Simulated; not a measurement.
Pd:
```xyz
1
Lattice="0.0000 1.9574 1.9574 1.9574 0.0000 1.9574 1.9574 1.9574 0.0000" Properties=species:S:1:pos:R:3 pbc="T T T"
Pd     0.0000     0.0000     0.0000
```
The run started spin-polarised and ended ferromagnetic.

Relaxed with r²SCAN. Special points in fractions of this cell's reciprocal vectors: Γ (0.000, 0.000, 0.000); X (0.500, 0.000, 0.500); U (0.625, 0.250, 0.625); K (0.375, 0.375, 0.750); L (0.500, 0.500, 0.500); W (0.500, 0.250, 0.750).

List the band energies nearest the Fermi level at these points for the unnamed program at the r²SCAN level (PAW).

In eV from the Fermi level; about four levels below and at most two above (degenerate sets whole), none deeper than 8.9 eV; … stands for higher levels left out; points with the same levels are listed once.

```
k                            below        above
---  -----------------------------  -----------
Γ ↑  -3.16 -3.16 -3.16 -1.50 -1.50            …
X ↑        -5.38 -0.34 -0.07 -0.07            …
U ↑        -4.35 -2.22 -1.21 -0.52            …
L ↑        -3.16 -3.16 -0.35 -0.35            …
W ↑        -3.64 -3.64 -1.57 -0.07            …
Γ ↓  -2.67 -2.67 -2.67 -1.21 -1.21            …
X ↓              -5.38 -4.99 -0.02  0.51 0.51 …
U ↓        -4.67 -4.06 -1.80 -0.93       0.05 …
L ↓              -5.19 -2.81 -2.81  0.12 0.12 …
W ↓        -4.30 -3.24 -3.24 -1.29       0.51 …
```

Space group Fm-3m (fcc (Cu type)). The r²SCAN relaxation kept the symmetry of its start. The final state is ferromagnetic, the only order run, not a proven ground state. Real Pd is a paramagnet close to a ferromagnetic instability: the moment (0.40 μB per atom, on an 18×18×18 k-mesh with 0.1 eV Gaussian smearing) and the spin splitting belong to this r²SCAN solution, not to the real metal. The cell computed holds one magnetic atom, so no antiferromagnetic order was within reach. Other orbital occupations within this spin state were not tried. Scalar-relativistic: spin–orbit coupling is off unless named, which matters more the heavier the elements.

Potentials: the earlier of the program's two PAW sets. The files were generated under PBE; for other functionals the program regenerates the frozen cores, and for LDA and PBEsol the local potential too.
